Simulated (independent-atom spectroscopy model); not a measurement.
# Electron backscattering and penetration of Ba₃Al₃Ga₂

Material: Ba₃Al₃Ga₂, density 4.617 g/cm³ (from a DFT-relaxed cell). Monte Carlo simulation with 6000 electron tracks, free-atom Dirac elastic cross sections and the Joy-Luo stopping power; no straggling, secondaries or channelling.

Beam tilt 0° from the normal.

```csv
beam (keV),backscatter coefficient,mean exit energy / beam energy,depth holding 99 % of tracks (nm),median deposition depth (nm),radius holding 90 % of exits (nm)
2,0.34,0.71,65,19,29
3,0.36,0.70,110,33,57
30,0.38,0.73,4000,1200,2200
```

Run: 1.2 s of CPU time on 1 thread of Intel(R) Xeon(R) Processor @ 2.60GHz (shared host), peak memory 0.87 GiB.
